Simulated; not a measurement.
A starting guess for AlGa₃As₄:

```yaml
crystal:
  lattice:
    - [3.99869, 0.00000, 0.00000]
    - [0.00000, 3.99869, 0.00000]
    - [0.00000, 0.00000, 11.31000]
  atoms:
    - { symbol: Ga, position: [0.00000, 0.00000, 0.75034] }
    - { symbol: As, position: [0.50000, 0.00000, 0.87525] }
    - { symbol: Ga, position: [0.50000, 0.50000, 0.00000] }
    - { symbol: As, position: [0.00000, 0.50000, 0.12475] }
    - { symbol: Ga, position: [0.00000, 0.00000, 0.24966] }
    - { symbol: As, position: [0.50000, 0.00000, 0.37492] }
    - { symbol: Al, position: [0.50000, 0.50000, 0.50000] }
    - { symbol: As, position: [0.00000, 0.50000, 0.62508] }
```

Question: What pressure and largest force component does DFT-PBE with PAW potentials find here?

Answer: 3.1 GPa and 0.09 eV/Å.

Question: Cell and atoms are relaxed under the start's symmetry. What changes?

Answer: The volume grows by 4.6 % and the energy changes by -10 meV/atom; space group P-4m2. Structure at the end of this first relaxation, on a coarse k-mesh:
```yaml
crystal:
  lattice:
    - [4.06336, 0.00000, 0.00000]
    - [0.00000, 4.06336, 0.00000]
    - [0.00000, 0.00000, 11.45371]
  atoms:
    - { symbol: Ga, position: [0.00000, 0.00000, 0.74976] }
    - { symbol: As, position: [0.50000, 0.00000, 0.87491] }
    - { symbol: Ga, position: [0.50000, 0.50000, 0.00000] }
    - { symbol: As, position: [0.00000, 0.50000, 0.12509] }
    - { symbol: Ga, position: [0.00000, 0.00000, 0.25024] }
    - { symbol: As, position: [0.50000, 0.00000, 0.37593] }
    - { symbol: Al, position: [0.50000, 0.50000, 0.50000] }
    - { symbol: As, position: [0.00000, 0.50000, 0.62407] }
```

The start of the workflow was typed in or built on a structure type; neither database checked (COD, Materials Project) lists it. Whether it is the stable phase at ambient conditions was not checked. The PBE relaxation kept the symmetry of its start; whether a distortion lowers the energy is not shown.

Potentials: the earlier of the program's two PAW sets.
